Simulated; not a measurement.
An input:

Input:
```yaml
crystal:
  lattice:
    - [4.1651177284, 0.0, 0.0]
    - [-2.0825588642, 3.6070977626, 0.0]
    - [0.0, 0.0, 4.8670440623]
  atoms:
    - { symbol: In, position: [0.3333333333, 0.6666666667, 0.25] }
    - { symbol: In, position: [0.6666666667, 0.3333333333, 0.75] }
    - { symbol: Cu, position: [0.0, 0.0, 0.5] }
    - { symbol: Cu, position: [0.0, 0.0, 0.0] }
kpoints:
  mp_grid: { grid: [11, 11, 9] }
basis: { xc_grid: 2 }
hamiltonian:
  xc: pbesol
  pseudopotentials: { kind: paw }
scf:
  occupations: { method: gaussian, width: 0.1 }
relax:
  f_tol: 0.002
  max_steps: 60
  cell: { stress_tol: 0.015 }
output: { eigenvalues: true }
```

Question: How many symmetry operations and irreducible k-points will the run report?

Answer: 24 operations, 80 of 1089 k-points.

Question: With a cutoff of 420 eV, how many plane waves at Γ?

Answer: 1427.

It took very roughly 60 core-seconds on shared server cores.

Space group P6_3/mmc (NiAs type). The workflow started from a Materials Project entry (that database holds measured and hypothetical structures alike); the Crystallography Open Database copy checked does not list it. Whether it is the stable phase at ambient conditions was not checked. The cell was relaxed with PBEsol under the symmetry of its start; its stability against distortions is not shown here. No spin polarisation was allowed.

Potentials: the later of the program's two PAW sets.

The program is a plane-wave DFT code.
